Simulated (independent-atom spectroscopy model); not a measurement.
Calculated for a thin film: kinematic factor at the mean atomic weight, Rutherford cross section in the laboratory frame with L'Ecuyer screening, area = atoms × cross section. Energy loss, isotope splitting and nuclear resonances are left out, resolution is ideal, and atoms about as light as the ion give no peak. Conditions: 2.3 MeV ⁴He ions, scattering angle 120°.

Q: Which composition gives this spectrum?

```csv
energy (keV),relative intensity
1949,47.2
2054,48.7
2136,100.0
```

In this model the signal per atom, relative to the largest, is 0.236 for the peak at 1949, 0.487 for the peak at 2054, 1.00 for the peak at 2136.

A. DyGePd₂
B. DyGe₂Pd
C. DyGe₂Pd₂
D. Dy₂Ge₆Pd

A: B. Assignments: 1949 Ge, 2054 Pd, 2136 Dy. Intensity over signal per atom gives Ge 47.2/0.236 ≈ 200, Pd 48.7/0.487 ≈ 100, Dy 100.0/1.00 ≈ 100, in the ratio 2 : 1 : 1.
